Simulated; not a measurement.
**Migration of Cl in CaS**

Level of theory: DFT PBEsol, scalar-relativistic, plane waves, PAW. (420 eV cutoff, 2×2×2 k-mesh, Gaussian smearing of 0.02 eV, no spin polarisation)

Host crystal, relaxed:

```xyz
2
Lattice="0.0000 2.8166 2.8166 2.8166 0.0000 2.8166 2.8166 2.8166 0.0000" Properties=species:S:1:pos:R:3 pbc="T T T"
Ca    0.0000    0.0000    0.0000
S     2.8166    2.8166    2.8166
```

In a supercell of 16 host sites, Cl trades places with a neighbouring S vacancy, moving 3.98 Å between the relaxed ends. Climbing-image nudged elastic band at fixed cell with images 0 (start) to 6 (end), the path measured over all atoms, converged to 0.05 eV/Å; the order of the saddle wasn't checked, and the small cell leaves errors of about a tenth of an eV.

Supercell rows in host cell vectors: 0 2 0; 0 2 -2; -2 2 0. Cl was set at (0.500, 0.500, 0.500) of the host cell.

At the relaxed start Cl has 6 Ca at 2.89 Å.

A cell with an odd number of electrons and no spin polarisation is a metal by construction and may be lower with spin.

Question: What barrier does the band give, and what surrounds the atom at the top?

Answer: 2.37 eV at image 3, where Cl has 2 Ca at 2.41 Å.

Cost: 1 run of about 4.1 core-minutes, on Intel Xeon Platinum 8488C (Sapphire Rapids) (shared hosts).